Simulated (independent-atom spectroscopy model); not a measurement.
Calculated: angle-resolved photoelectron peak ratio of a uniform film on a substrate, with effective attenuation lengths from TPP-2M inelastic mean free paths (nominal band gaps) corrected for elastic scattering by the single-scattering albedo, Dirac-Hartree-Slater cross sections, magic-angle geometry in the dipole approximation. Angles are from the surface normal. Film Ag (10.06 g/cm³) on Si (2.33 g/cm³), photon energy 5414.7 eV, peaks Ag 2p3/2 (film) and Si 1s (substrate).

Attenuation lengths: 2.16 nm for the film peak in the film, 3.50 nm for the substrate peak in the film and 6.42 nm in the substrate.

Problem. The model is R = R∞·[1 − exp(−d/(L_f cos θ))]/exp(−d/(L_s cos θ)), with L_f and L_s the lengths of the film and substrate peaks in the film, and R∞ = 1.962 the ratio of the two bulk signals. How thick is the film?

```
emission angle (°)  film/substrate ratio
                 0                  1.74
                10                  1.77
                20                  1.87
                30                  2.05
                40                  2.38
                45                  2.62
                50                  2.95
                55                  3.42
```

Solution. d = 1.7 nm. At normal emission 1 − exp(−d/L_f) = 0.545 and exp(−d/L_s) = 0.616, which gives R ≈ 1.74.
